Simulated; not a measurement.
Input file for the program:

Input:
```yaml
crystal:
  lattice:
    - [3.6748483877, 0.0, 0.0]
    - [-1.8374241939, 3.1825120588, 0.0]
    - [0.0, 0.0, 46.0]
  periodic: [true, true, false]
  atoms:
    - { symbol: As, position: [0.3333333333, 0.6666666667, 0.3934045543] }
    - { symbol: Ge, position: [0.6666666667, 0.3333333333, 0.4175609051] }
    - { symbol: As, position: [0.6666666667, 0.3333333333, 0.4694715157] }
    - { symbol: Ti, position: [0.0, 0.0, 0.5] }
    - { symbol: As, position: [0.3333333333, 0.6666666667, 0.5305284843] }
    - { symbol: Ge, position: [0.3333333333, 0.6666666667, 0.5824390949] }
    - { symbol: As, position: [0.6666666667, 0.3333333333, 0.6065954457] }
kpoints:
  mp_grid: { grid: [18, 18, 1] }
hamiltonian:
  xc: r2scan
  dispersion: d4
  pseudopotentials: { kind: paw }
scf:
  occupations: { method: gaussian, width: 0.05 }
relax:
  f_tol: 0.005
  max_steps: 150
output:
  eigenvalues: true
  stress: true
  write_potential: true
  volumetric_format: []
```

Output (shortened):

```
WARN output.stress: scf.convergence.dr2_threshold = 2.5e-8 eV (the default of a walk held to its f_tol) is looser than the 7e-10 eV advised for a printed …
Relaxation: its limit of steps is 150 (relax.max_steps)
Pseudopotentials: kind: paw
Pseudopotential: As, paw, valence charge 15
Pseudopotential: Ge, paw, valence charge 14
Pseudopotential: Ti, paw, valence charge 12
Functional definition: r2SCAN
Crystal: 7 atoms, lattice volume = 537.981 Å³
Basis set: ecut = 500 eV, 13739 PW (Γ), exchange–correlation on 108×108×1440 points (64 copies of the dense FFT grid, shifted against one another)
Bands: 60, of which v1, the nominal top of the filled ones, is band 50 counted from 1 (49 counted from 0)
Symmetry: 12 space group operations
Space group: P-3m1 (ITA 164), of the structure as read, at distance tolerance 8.1e-5 Å
k-points: 37 of 324
PAW frozen core: As, regenerated for the run's functional
PAW frozen core: Ge, regenerated for the run's functional
PAW frozen core: Ti, regenerated for the run's functional
Initial wavefunctions: pseudopotential atomic-orbital guess
Eigensolver: davidson
Functional: x = r2scan, c = r2scan; τ floored in thin density (d = 2e-4 eV/Å³)
all-band conjugate gradients solve this SCF's bands
SCF 1 converged in 8 iterations: F = -30570.937748 eV  dr2 = 4.67e-7
relax step   1: F+E_penalty+E_count = -30570.93774797 eV  Δ(F+E_penalty+E_count) = +0.000e0 eV  max|allowed force component| = 3.596e-1 eV/Å  Δτ_max = 0.0000 Å  (8 SCF iters, dr2 threshold 6.25e-7 eV, accepted)
density extrapolation: transplant  |δρ|_rms = 1.869e-2 e/Å³  SAD shift = 2.319e-1 e/Å³
Crystal: 7 atoms, lattice volume = 537.981 Å³
Initial density: handed on by an earlier stage of this run
Initial wavefunctions: those handed on with the density
SCF 2 converged in 6 iterations: F = -30570.948680 eV  dr2 = 2.68e-6
  Residual-converged pass: ⟨swp⟩=1.0  Hψ=2369  notcnv=0  max |occ|·‖R‖ = 7.1e-9 eV (tolerance 1.0e-8 eV)  dr2=2.68e-6  dr2_τ=5.55e-8  dr2_onsite=1.97e-7  max |Δocc| = 1.1e-10
relax step   2: F+E_penalty+E_count = -30570.94867963 eV  Δ(F+E_penalty+E_count) = -1.093e-2 eV  max|allowed force component| = 2.050e-1 eV/Å  Δτ_max = 0.0891 Å  (6 SCF iters, dr2 threshold 8.08e-6 eV, accepted)
density extrapolation: transplant  |δρ|_rms = 1.842e-2 e/Å³  SAD shift = 1.057e-1 e/Å³
Crystal: 7 atoms, lattice volume = 537.981 Å³
SCF 3 converged in 6 iterations: F = -30570.956252 eV  dr2 = 4.15e-7
relax step   3: F+E_penalty+E_count = -30570.95625161 eV  Δ(F+E_penalty+E_count) = -7.572e-3 eV  max|allowed force component| = 2.160e-2 eV/Å  Δτ_max = 0.0356 Å  (6 SCF iters, dr2 threshold 2.63e-6 eV, accepted)
density extrapolation: transplant  |δρ|_rms = 1.853e-2 e/Å³  SAD shift = 5.265e-3 e/Å³
Crystal: 7 atoms, lattice volume = 537.981 Å³
SCF 4 converged in 5 iterations: F = -30570.956282 eV  dr2 = 6.19e-9
relax step   4: F+E_penalty+E_count = -30570.95628179 eV  Δ(F+E_penalty+E_count) = -3.018e-5 eV  max|allowed force component| = 5.646e-3 eV/Å  Δτ_max = 0.0019 Å  (5 SCF iters, accepted)
density extrapolation: transplant  |δρ|_rms = 1.853e-2 e/Å³  SAD shift = 2.016e-3 e/Å³
Crystal: 7 atoms, lattice volume = 537.981 Å³
SCF 5 converged in 5 iterations: F = -30570.956286 eV  dr2 = 2.91e-9
relax step   5: F+E_penalty+E_count = -30570.95628639 eV  Δ(F+E_penalty+E_count) = -4.602e-6 eV  max|allowed force component| = 9.793e-5 eV/Å  Δτ_max = 0.0008 Å  (5 SCF iters, accepted)
Crystal: 7 atoms, lattice volume = 537.981 Å³
SCF 6 converged in 2 iterations: F = -30570.956286 eV  dr2 = 2.20e-9
WARN: The output density's exchange-correlation potential varies sharply where the density is thin …
SCF converged after 2 iterations
Stability not checked: this state was not tested for a lower state beside it, because too few of the mixer's solves of this state at the end of the SCF gave a …
Free energy (F): -30570.956286 eV
Harris-Foulkes:  -30570.956286 eV  (|F-HF|=3.78e-10)
Internal energy: -30570.953280 eV  (E = F + TS)
E sigma→0 (E₀):  -30570.954783 eV
Entropy (-TS):   -0.003006 eV (-0.429 meV/atom)
Fermi energy:    -4.697084 eV
--- Per-component energies (eV) ---
  E_band       = -2947.751227
  E_kinetic    = 909.601328
  E_local      = -590277.818328  (includes V_loc(G=0)·N_el)
  E_nonlocal   = -1832.383735
  E_hartree    = 294388.794770
  E_xc         = -529.835755
  E_vxc        = -608.900131  (∫ρ·V_xc dr)
  E_paw        = -12515.643751  (= ΣΔE_a)
  E_vpaw       = 49.442225  (= ΣTr[D̂ρ^β])
  E_aug_tail   = 0.000104  (compensation charges beyond the density's cutoff)
  E_vtau       = 34.696693  (kinetic-family band-sum trace: ∫τ·v_τ [+ j·A + Jᵃ·Aᵃ] dr)
  E_ewald      = 279295.331195
  E_disp       = -0.744488  (pairwise vdW)
  E_core_change = -8.254620  (= ΣΔE_core)
  E_smearing   = -0.003006  (= −TS)
  E_closure    =  0.000000  (closes the sum)
  Σ components = -30570.956286   (vs F -30570.956286, Δ=0.00e0)
--- Forces (eV/Å), atoms counted from 1 ---
  atom   1  As     0.00000000     0.00000000     0.00006246
  atom   2  Ge     0.00000000     0.00000000    -0.00011822
  atom   3  As     0.00000000     0.00000000    -0.00004706
  atom   4  Ti     0.00000000     0.00000000     0.00000000
  atom   5  As     0.00000000     0.00000000     0.00004706
  atom   6  Ge     0.00000000     0.00000000     0.00011822
  atom   7  As     0.00000000     0.00000000    -0.00006246
  max |Σ_I F_I| component: 4.34e-18 eV/Å
--- 2D stress c σ (N/m, compression-positive) ---
        4.242790       0.000000       0.000000
        0.000000       4.242790       0.000000
        0.000000       0.000000       0.000000
  P = ½ c Tr σ = 4.2428 N/m
  The stress holds the Pulay correction. Without it, at fixed plane waves: P = 4.1956 N/m
  The stress includes an estimate of the error left by incomplete SCF convergence (largest component  0.0000 N/m …
--- Band table (eV; the first three rows and the last of 37) ---
  k-point 0: bands = ["-64.4880", "-41.1596", "-41.1596", "-41.1596", "-41.1596", "-41.1110", "-41.1110", "-41.1110", "-41.1110", "-41.0929", "-41.0929", "-40.6985", "-40.6958", "-40.6897", "-40.6897", "-40.6695", "-40.6695", "-40.6106", "-40.6106", …
  k-point 1: bands = ["-64.4879", "-41.1596", "-41.1596", "-41.1594", "-41.1594", "-41.1110", "-41.1110", "-41.1110", "-41.1110", "-41.0928", "-41.0928", "-40.6984", "-40.6957", "-40.6901", "-40.6893", "-40.6697", "-40.6693", "-40.6104", "-40.6103", …
  k-point 2: bands = ["-64.4875", "-41.1596", "-41.1596", "-41.1590", "-41.1590", "-41.1112", "-41.1112", "-41.1110", "-41.1110", "-41.0926", "-41.0926", "-40.6983", "-40.6956", "-40.6910", "-40.6882", "-40.6702", "-40.6690", "-40.6098", "-40.6094", …
  k-point 36: bands = ["-64.4829", "-41.1573", "-41.1573", "-41.1564", "-41.1564", "-41.1119", "-41.1119", "-41.1118", "-41.1118", "-41.0900", "-41.0900", "-40.6949", "-40.6949", "-40.6849", "-40.6849", "-40.6842", "-40.6697", "-40.6073", "-40.5986", …
  ° read free of the cell's end (the report's vacuum.weakly_bound_levels)
  band table: 60 of 60 bands, residual norms ≤ 1.0e-3 eV
--- Relaxed structure (5 steps of the walk, 5 accepted, 0 SCFs on fresh bases) ---
  F+E_penalty+E_count = -30570.95628639 eV   max|allowed force component| = 9.793e-5 eV/Å
  cell:  # Å, volume = 537.9815 Å³
    - [3.67484838769741, 2.8867433521129567e-11, 0.0]
    - [-1.837424193873705, 3.1825120587878093, 0.0]
    - [0.0, 0.0, 46.0]
  atoms:
    - { symbol: As, position: [0.3333333333333333, 0.6666666666666665, 0.39226586318165757] }
    - { symbol: Ge, position: [0.6666666666666666, 0.33333333333333326, 0.4169880247281237] }
    - { symbol: As, position: [0.6666666666666666, 0.33333333333333326, 0.4687440893836877] }
    - { symbol: Ti, position: [0.0, 0.0, 0.5] }
    - { symbol: As, position: [0.3333333333333333, 0.6666666666666665, 0.5312559106163123] }
    - { symbol: Ge, position: [0.3333333333333333, 0.6666666666666665, 0.5830119752718763] }
    - { symbol: As, position: [0.6666666666666666, 0.33333333333333326, 0.6077341368183424] }
```

Cost: around 13 core-minutes (rough) on shared cores.

This run is a variant of the relaxed cell: strain -2 % along x, -2 % along y, atoms relaxed.

The layer was typed in or built on a layer type; whether it exists free-standing was not checked. The strained cell keeps its size and symmetry.

Potentials: the later of the program's two PAW sets.

The program is a plane-wave DFT code.
